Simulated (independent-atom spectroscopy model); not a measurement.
## Electron-excited X-ray lines of BaLiF₃

Material: BaLiF₃, density 5.268 g/cm³ (from a DFT-relaxed cell). Calculated thin-foil intensities (RBEB ionisation, xraylib yields and rates) for an ideal detector. Only a fixed set of main lines is modelled (Kα, Kβ; from Sc Lℓ, Lη, Lα, Lβ1-4,6,15, Lγ1-3; from Gd Mα and Mβ, which are rough), and Siegbahn partners within 80 eV are merged at their weighted mean. Lines under 0.5 % are left out.

Conditions: 60 keV beam, spectrum up to 40 keV.

| energy (keV) | assignment | relative intensity |
| --- | --- | --- |
| 0.677 | F Kα1,2 | 100.0 |
| 3.954 | Ba Lℓ | 1.7 |
| 4.331 | Ba Lη | 0.53 |
| 4.465 | Ba Lα1,2 | 43.0 |
| 4.827 | Ba Lβ1 | 18.9 |
| 4.897 | Ba Lβ3,4 | 7.4 |
| 5.157 | Ba Lβ2,15 | 6.8 |
| 5.531 | Ba Lγ1 | 3.1 |
| 5.804 | Ba Lγ2,3 | 1.7 |
| 31.817 | Ba Kα2 | 0.96 |
| 32.194 | Ba Kα1 | 1.8 |
| 36.353 | Ba Kβ1,3 | 0.52 |

Question: How do the shares of the listed intensity compare with the atomic fractions?

Answer: F: 53.7 % of the intensity, 60.0 % of the atoms; Ba: 46.3 % of the intensity, 20.0 % of the atoms. Ionisation cross sections and fluorescence yields differ from line to line. No peak is listed for Li (not excited, outside the range or under the cut).
